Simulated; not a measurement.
Level of theory: DFT PBE, scalar-relativistic, plane waves, PAW. All cells share a 420 eV cutoff and Γ-centred k meshes spaced at most 0.3 Å⁻¹ (0.19 for metals, 2π included).

Temperature and zero-point effects are left out. The comparison covers the computed candidates alone. For metals, differences of a few meV/atom aren't resolved. No run is spin-polarised.

**Question.** Which of these relaxed structures of ZrGeSe is the lowest in energy?
A.

```cif
data_structure
_symmetry_space_group_name_H-M 'P-62m'
_symmetry_Int_Tables_number 189
_cell_length_a 7.7392
_cell_length_b 7.7392
_cell_length_c 3.4127
_cell_angle_alpha 90.000
_cell_angle_beta 90.000
_cell_angle_gamma 120.000
_cell_volume 177.02
loop_
_atom_site_label
_atom_site_type_symbol
_atom_site_symmetry_multiplicity
_atom_site_Wyckoff_symbol
_atom_site_fract_x
_atom_site_fract_y
_atom_site_fract_z
_atom_site_occupancy
Zr1 Zr 3 f 0.28736 0.00000 0.00000 1
Ge1 Ge 3 g 0.61432 0.00000 0.50000 1
Se1 Se 2 c 0.33333 0.66667 0.00000 1
Se2 Se 1 b 0.00000 0.00000 0.50000 1
```

B.

```cif
data_structure
_symmetry_space_group_name_H-M 'Pnma'
_symmetry_Int_Tables_number 62
_cell_length_a 7.2054
_cell_length_b 3.5421
_cell_length_c 8.9338
_cell_angle_alpha 90.000
_cell_angle_beta 90.000
_cell_angle_gamma 90.000
_cell_volume 228.01
loop_
_atom_site_label
_atom_site_type_symbol
_atom_site_symmetry_multiplicity
_atom_site_Wyckoff_symbol
_atom_site_fract_x
_atom_site_fract_y
_atom_site_fract_z
_atom_site_occupancy
Zr1 Zr 4 c 0.86977 0.25000 0.76068 1
Ge1 Ge 4 c 0.39841 0.25000 0.07900 1
Se1 Se 4 c 0.36784 0.25000 0.39778 1
```

C.

```cif
data_structure
_symmetry_space_group_name_H-M 'P4/nmm:1'
_symmetry_Int_Tables_number 129
_cell_length_a 3.7301
_cell_length_b 3.7301
_cell_length_c 8.3916
_cell_angle_alpha 90.000
_cell_angle_beta 90.000
_cell_angle_gamma 90.000
_cell_volume 116.76
loop_
_atom_site_label
_atom_site_type_symbol
_atom_site_symmetry_multiplicity
_atom_site_Wyckoff_symbol
_atom_site_fract_x
_atom_site_fract_y
_atom_site_fract_z
_atom_site_occupancy
Zr1 Zr 2 c 0.00000 0.50000 0.26181 1
Ge1 Ge 2 a 0.00000 0.00000 0.00000 1
Se1 Se 2 c 0.00000 0.50000 0.62146 1
```

D.

```cif
data_structure
_symmetry_space_group_name_H-M 'P6_3/mmc'
_symmetry_Int_Tables_number 194
_cell_length_a 5.0148
_cell_length_b 5.0148
_cell_length_c 5.3601
_cell_angle_alpha 90.000
_cell_angle_beta 90.000
_cell_angle_gamma 120.000
_cell_volume 116.74
loop_
_atom_site_label
_atom_site_type_symbol
_atom_site_symmetry_multiplicity
_atom_site_Wyckoff_symbol
_atom_site_fract_x
_atom_site_fract_y
_atom_site_fract_z
_atom_site_occupancy
Zr1 Zr 2 d 0.33333 0.66667 0.75000 1
Ge1 Ge 2 a 0.00000 0.00000 0.00000 1
Se1 Se 2 c 0.33333 0.66667 0.25000 1
```

**Answer.** C. The P4/nmm (No. 129) one; the nearest of the others lies 307 meV/atom higher.

Time and hardware: 9 of the runs behind this (PBE cell relaxation; inputs of 2 to 12 atoms) needed 32 s to 17 min of wall time each (median 3.9 min), on one thread of various AMD EPYC and Arm Neoverse processors (where recorded). Launch command of the longest: `dft run input.yaml --threads 1 --pin off --max-ram 2560MiB --backend cpu --events-out ev --progress --plain --runs-dir out`. Some hosts were shared, so the times are rough. The program was a development build.
